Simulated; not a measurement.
A run. Input:

Input:
```yaml
crystal:
  lattice:
    - [2.9155631006, 0.0, 0.0]
    - [-1.4577815503, 2.5249517114, 0.0]
    - [0.0, 0.0, 5.4172684054]
  atoms:
    - { symbol: Cd, position: [0.3333333333, 0.6666666667, 0.75] }
    - { symbol: Cd, position: [0.6666666667, 0.3333333333, 0.25] }
kpoints:
  mp_grid: { grid: [16, 16, 8] }
basis: { xc_grid: 2 }
hamiltonian:
  xc: lda
  pseudopotentials: { paw: { folder: ./paw }, kind: paw }
scf:
  occupations: { method: gaussian, width: 0.1 }
relax:
  f_tol: 0.01
  max_steps: 60
  cell: { stress_tol: 0.015 }
output: { eigenvalues: true }
```

Output (shortened):

```
Pseudopotential: Cd, paw, valence charge 20
Functional definition: SPW92
Crystal: 2 atoms, lattice volume = 39.880 Å³
Basis set: ecut = 420 eV, 775 PW (Γ), exchange–correlation on 40×40×80 points (8 copies of the dense FFT grid, shifted against one another)
Bands: 24, of which v1, the nominal top of the filled ones, is band 20 counted from 1 (19 counted from 0)
Symmetry: 24 space group operations
Space group: P63/mmc (ITA 194), of the structure as read, at distance tolerance 3.4e-5 Å
k-points: 150 of 2048
SCF iter   1: F=—  HF=-16236.160362 eV  |F-HF|=—  |Δ(HF+E_count)|=         —  Δρ=4.13e-2  dr2=7.69e-1  ethr=3.10e-3  ⟨swp⟩=4.6  Hψ=13201  notcnv=0
preconditioner: auto → Kerker (q_TF=auto, 2.730 Å⁻¹)
SCF iter   2: F=—  HF=-16235.962500 eV  |F-HF|=—  |Δ(HF+E_count)|=   1.98e-1  Δρ=1.85e-2  dr2=1.64e-1  ethr=1.92e-3  ⟨swp⟩=3.0  Hψ=7078  notcnv=0  defer=7
SCF iter   3: F=—  HF=-16235.903323 eV  |F-HF|=—  |Δ(HF+E_count)|=   5.92e-2  Δρ=6.49e-3  dr2=1.91e-2  ethr=4.10e-4  ⟨swp⟩=2.5  Hψ=5840  notcnv=0  defer=7
SCF iter   4: F=—  HF=-16235.898489 eV  |F-HF|=—  |Δ(HF+E_count)|=   4.83e-3  Δρ=1.90e-3  dr2=7.50e-4  ethr=4.78e-5  ⟨swp⟩=2.3  Hψ=6424  notcnv=0  defer=7
SCF iter   5: F=—  HF=-16235.898583 eV  |F-HF|=—  |Δ(HF+E_count)|=   9.39e-5  Δρ=2.29e-4  dr2=1.72e-5  ethr=1.87e-6  ⟨swp⟩=2.0  Hψ=6395  notcnv=0  defer=7
SCF iter   6: F=—  HF=-16235.898589 eV  |F-HF|=—  |Δ(HF+E_count)|=   6.00e-6  Δρ=4.76e-5  dr2=9.31e-7  ethr=4.29e-8  ⟨swp⟩=1.0  Hψ=3593  notcnv=0  defer=7
SCF iter   7: F=-16235.898589 eV  HF=-16235.898589 eV  |F-HF|=1.04e-8  |Δ(HF+E_count)|=   9.40e-8  Δρ=1.14e-5  dr2=5.49e-8  ethr=2.50e-10  ⟨swp⟩=5.2  Hψ=14437  notcnv=0
SCF 1 converged in 7 iterations: F = -16235.898589 eV  dr2 = 5.49e-8
relax step   1: F+E_penalty+E_count = -16235.89858926 eV  Δ(F+E_penalty+E_count) = +0.000e0 eV  max|allowed force component| = 1.342e-16 eV/Å  Δτ_max = 0.0000 Å  P = +0.057 GPa  Ω = 39.880 Å³  (7 SCF iters, dr2 threshold 1.00e-7 eV, accepted)
Crystal: 2 atoms, lattice volume = 39.868 Å³
iter 1 solved again at ethr=8.81e-8 eV; its pass at ethr=3.10e-3 eV (dr2=3.52e-5 eV) is discarded
SCF iter   1: F=—  HF=-16235.898918 eV  |F-HF|=—  |Δ(HF+E_count)|=         —  Δρ=2.39e-4  dr2=2.95e-5  ethr=8.81e-8  ⟨swp⟩=2.3  Hψ=17084  notcnv=0
preconditioner: auto → Kerker (q_TF=auto, 2.730 Å⁻¹)
SCF iter   2: F=—  HF=-16235.898913 eV  |F-HF|=—  |Δ(HF+E_count)|=   4.90e-6  Δρ=1.65e-4  dr2=1.50e-5  ethr=7.38e-8  ⟨swp⟩=1.0  Hψ=3600  notcnv=0
SCF iter   3: F=—  HF=-16235.898908 eV  |F-HF|=—  |Δ(HF+E_count)|=   4.83e-6  Δρ=3.56e-5  dr2=5.62e-7  ethr=3.74e-8  ⟨swp⟩=1.8  Hψ=3811  notcnv=0
SCF iter   4: F=-16235.898908 eV  HF=-16235.898908 eV  |F-HF|=1.92e-8  |Δ(HF+E_count)|=   2.53e-7  Δρ=9.21e-6  dr2=2.82e-8  ethr=5.00e-10  ⟨swp⟩=5.0  Hψ=14243  notcnv=0
SCF 2 converged in 4 iterations: F = -16235.898908 eV  dr2 = 2.82e-8
relax step   2: F+E_penalty+E_count = -16235.89890767 eV  Δ(F+E_penalty+E_count) = -3.184e-4 eV  max|allowed force component| = 5.089e-17 eV/Å  Δτ_max = 0.0000 Å  P = -0.045 GPa  Ω = 39.868 Å³  energy of the carried Pulay correction = -4.517e-7 eV  (4 SCF …
Crystal: 2 atoms, lattice volume = 39.807 Å³
iter 1 solved again at ethr=6.53e-9 eV; its pass at ethr=3.10e-3 eV (dr2=2.61e-6 eV) is discarded
SCF iter   1: F=—  HF=-16235.898924 eV  |F-HF|=—  |Δ(HF+E_count)|=         —  Δρ=1.00e-4  dr2=5.22e-6  ethr=6.53e-9  ⟨swp⟩=2.6  Hψ=17107  notcnv=0
preconditioner: auto → Kerker (q_TF=auto, 2.730 Å⁻¹)
SCF iter   2: F=—  HF=-16235.898922 eV  |F-HF|=—  |Δ(HF+E_count)|=   1.33e-6  Δρ=5.11e-5  dr2=1.55e-6  ethr=6.53e-9  ⟨swp⟩=2.0  Hψ=5053  notcnv=0
SCF iter   3: F=—  HF=-16235.898922 eV  |F-HF|=—  |Δ(HF+E_count)|=   5.55e-7  Δρ=1.86e-5  dr2=2.10e-7  ethr=3.87e-9  ⟨swp⟩=1.7  Hψ=4669  notcnv=0
SCF iter   4: F=-16235.898922 eV  HF=-16235.898922 eV  |F-HF|=5.17e-9  |Δ(HF+E_count)|=   6.30e-8  Δρ=5.78e-6  dr2=1.18e-8  ethr=4.86e-11  ⟨swp⟩=2.6  Hψ=13005  notcnv=0
SCF 3 converged in 4 iterations: F = -16235.898922 eV  dr2 = 1.18e-8
relax step   3: F+E_penalty+E_count = -16235.89892170 eV  Δ(F+E_penalty+E_count) = -1.404e-5 eV  max|allowed force component| = 1.434e-16 eV/Å  Δτ_max = 0.0000 Å  P = +0.044 GPa  Ω = 39.807 Å³  energy of the carried Pulay correction = +6.769e-6 eV  (4 SCF …
Crystal: 2 atoms, lattice volume = 39.833 Å³
iter 1 solved again at ethr=7.39e-10 eV; its pass at ethr=3.10e-3 eV (dr2=2.96e-7 eV) is discarded
SCF iter   1: F=—  HF=-16235.898922 eV  |F-HF|=—  |Δ(HF+E_count)|=         —  Δρ=4.49e-5  dr2=8.70e-7  ethr=7.39e-10  ⟨swp⟩=2.6  Hψ=17097  notcnv=0
preconditioner: auto → Kerker (q_TF=auto, 2.730 Å⁻¹)
SCF iter   2: F=—  HF=-16235.898922 eV  |F-HF|=—  |Δ(HF+E_count)|=   2.47e-7  Δρ=1.85e-5  dr2=1.71e-7  ethr=7.39e-10  ⟨swp⟩=2.1  Hψ=5630  notcnv=0
SCF iter   3: F=—  HF=-16235.898922 eV  |F-HF|=—  |Δ(HF+E_count)|=   7.01e-8  Δρ=6.25e-6  dr2=1.85e-8  ethr=4.28e-10  ⟨swp⟩=2.4  Hψ=4920  notcnv=0
SCF iter   4: F=-16235.898922 eV  HF=-16235.898922 eV  |F-HF|=4.73e-11  |Δ(HF+E_count)|=   5.04e-9  Δρ=1.96e-6  dr2=8.66e-10  ethr=1.26e-11  ⟨swp⟩=4.0  Hψ=11872  notcnv=0
SCF 4 converged in 4 iterations: F = -16235.898922 eV  dr2 = 8.66e-10
relax step   4: F+E_penalty+E_count = -16235.89892207 eV  Δ(F+E_penalty+E_count) = -3.653e-7 eV  max|allowed force component| = 2.220e-16 eV/Å  Δτ_max = 0.0000 Å  P = -0.001 GPa  Ω = 39.833 Å³  energy of the carried Pulay correction = +3.515e-6 eV  (4 SCF …
Crystal: 2 atoms, lattice volume = 39.833 Å³
iter 1 solved again at ethr=1.29e-9 eV; its pass at ethr=3.10e-3 eV (dr2=5.18e-7 eV) is discarded
SCF iter   1: F=—  HF=-16235.898917 eV  |F-HF|=—  |Δ(HF+E_count)|=         —  Δρ=5.11e-6  dr2=1.71e-9  ethr=1.29e-9  ⟨swp⟩=3.9  Hψ=23588  notcnv=0
preconditioner: auto → Kerker (q_TF=auto, 2.730 Å⁻¹)
SCF iter   2: F=—  HF=-16235.898917 eV  |F-HF|=—  |Δ(HF+E_count)|=  7.26e-10  Δρ=2.87e-6  dr2=6.68e-10  ethr=4.26e-12  ⟨swp⟩=2.6  Hψ=6549  notcnv=0
SCF iter   3: F=—  HF=-16235.898917 eV  |F-HF|=—  |Δ(HF+E_count)|=  5.80e-10  Δρ=3.20e-7  dr2=4.03e-11  ethr=1.67e-12  ⟨swp⟩=2.1  Hψ=6611  notcnv=0
SCF iter   4: F=—  HF=-16235.898917 eV  |F-HF|=—  |Δ(HF+E_count)|=  1.09e-11  Δρ=1.46e-7  dr2=8.33e-12  ethr=1.00e-12  ⟨swp⟩=1.0  Hψ=3600  notcnv=0
SCF iter   5: F=-16235.898917 eV  HF=-16235.898917 eV  |F-HF|=5.46e-12  |Δ(HF+E_count)|=  1.82e-12  Δρ=3.20e-8  dr2=2.67e-13  ethr=1.00e-12  ⟨swp⟩=4.3  Hψ=12138  notcnv=0
SCF 5 converged in 5 iterations: F = -16235.898917 eV  dr2 = 2.67e-13
relax step   5: F+E_penalty+E_count = -16235.89891690 eV  Δ(F+E_penalty+E_count) = +5.167e-6 eV  max|allowed force component| = 2.359e-16 eV/Å  Δτ_max = 0.0000 Å  P = -0.001 GPa  Ω = 39.833 Å³  stress off target by 1.69e-3 GPa  SCF on the basis re-selected at …
basis re-selected at this cell: Δ(F+E_penalty+E_count) = +5.167e-6 eV, ΔP =  0.000 GPa vs the last step
the relaxation is at rest under the 24 symmetry operations that the run kept from its start: a minimum is not shown …
SCF converged after 5 iterations
Stability not checked: this state was not tested for a lower state beside it, because too few of the mixer's solves of this state at the end of the SCF gave a …
Free energy (F): -16235.898917 eV
Harris-Foulkes:  -16235.898917 eV  (|F-HF|=5.46e-12)
Internal energy: -16235.897590 eV  (E = F + TS)
E sigma→0 (E₀):  -16235.898253 eV
Entropy (-TS):   -0.001327 eV (-0.664 meV/atom)
Fermi energy:    15.944619 eV
--- Per-component energies (eV) ---
  E_band       = -744.306436
  E_kinetic    = 883.979752
  E_local      = -5653.342058  (includes V_loc(G=0)·N_el)
  E_nonlocal   = 250.523835
  E_hartree    = 2640.446739
  E_xc         = -313.904351
  E_vxc        = -395.587361  (∫ρ·V_xc dr)
  E_paw        = -7922.463484  (= ΣΔE_a)
  E_vpaw       = -1110.774605  (= ΣTr[D̂ρ^β])
  E_aug_tail   = 0.000497  (compensation charges beyond the density's cutoff)
  E_ewald      = -6122.671659
  E_core_change = 1.533139  (= ΣΔE_core)
  E_smearing   = -0.001327  (= −TS)
  E_closure    = 0.000000  (closes the sum)
  Σ components = -16235.898917   (vs F -16235.898917, Δ=0.00e0)
  [band-id]    e_kinetic+e_local+e_nonlocal+2·e_hartree+e_vxc+e_vpaw+e_augmentation_tail = -744.306461   (vs E_band -744.306436, Δ=-2.50e-5)
--- Forces (eV/Å), atoms counted from 1 ---
  atom   1  Cd     0.00000000     0.00000000     0.00000000
  atom   2  Cd     0.00000000     0.00000000     0.00000000
  max |Σ_I F_I| component: 9.25e-18 eV/Å
--- Stress (GPa, compression-positive) ---
       -0.001689       0.000000       0.000000
        0.000000      -0.001689       0.000000
        0.000000       0.000000       0.000182
  P = ⅓ Tr σ = -0.0011 GPa (-0.011 kbar)
--- Band table (eV; the first three rows and the last of 150) ---
  k-point 0: bands = ["-87.1119", "-87.1098", "-48.2492", "-48.2174", "-48.2016", "-48.2016", "-48.1980", "-48.1980", "5.7038", "6.0218", "6.4419", "6.4846", "6.4846", "6.5540", "6.5540", "7.0658", "7.0658", "7.4047", "7.4047", "12.5474", "13.1089", …
  k-point 1: bands = ["-87.1119", "-87.1099", "-48.2480", "-48.2186", "-48.2015", "-48.2015", "-48.1981", "-48.1981", "5.7168", "6.0169", "6.4826", "6.4826", "6.5370", "6.5480", "6.5480", "7.0835", "7.0835", "7.3954", "7.3954", "11.3427", "14.4763", …
  k-point 2: bands = ["-87.1116", "-87.1101", "-48.2446", "-48.2220", "-48.2011", "-48.2011", "-48.1985", "-48.1985", "5.7540", "5.9904", "6.4799", "6.4799", "6.5319", "6.5319", "6.8358", "7.1308", "7.1308", "7.3676", "7.3676", "10.0688", "16.2366", …
  k-point 149: bands = ["-87.1046", "-87.1046", "-48.2529", "-48.2529", "-48.2445", "-48.2445", "-48.2227", "-48.2227", "6.2145", "6.2145", "6.4485", "6.4485", "6.6702", "6.6702", "6.8926", "6.8926", "7.4041", "7.4041", "16.1718", "16.1718", "17.7798", …
--- Relaxed structure (4 steps of the walk, 4 accepted, 1 SCFs on fresh bases) ---
  F+E_penalty+E_count = -16235.89891690 eV   max|allowed force component| = 2.359e-16 eV/Å   (the final SCF, on the basis selected at the relaxed cell)
  cell:  # Å, volume = 39.8334 Å³
    - [2.921264077923871, 0.0, 0.0]
    - [-1.4606320389619356, 2.529888902644996, 0.0]
    - [0.0, 0.0, 5.389832923598909]
  atoms:
    - { symbol: Cd, position: [0.3333333333333333, 0.6666666666666666, 0.7499999999999999] }
    - { symbol: Cd, position: [0.6666666666666666, 0.3333333333333333, 0.25] }
```

Cost: very roughly 24 core-seconds on shared cores.

Space group P6_3/mmc (hcp (Mg type)). The cell was relaxed with LDA under the symmetry of its start. Spin–orbit coupling is left out wherever it is not named.

Potentials: the earlier of the program's two PAW sets. The files were generated under PBE; for other functionals the program regenerates the frozen cores, and for LDA and PBEsol the local potential too.

The program is a plane-wave DFT code.
